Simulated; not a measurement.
PbS:
```
PbS
1.0
    2.11001     1.21821     3.44567
   -2.11001     1.21821     3.44567
    0.00000    -2.43643     3.44567
Pb S
1 1
Direct
  0.24981   0.24981   0.24981
  0.75019   0.75019   0.75019
```

Relaxed with HSE06.

Give charges and volumes of the independent atoms from Bader basins, DFT-HSE06 with PAW potentials.



```tsv
atom	Bader charge (e)	Bader volume (Å³)
Pb1	+1.09	24.5
S2	-1.09	28.7
```

Space group Fm-3m (rock salt). The cell was relaxed with HSE06 under the symmetry of its start. Spin–orbit coupling is left out wherever it is not named.

Potentials: the later of the program's two PAW sets.
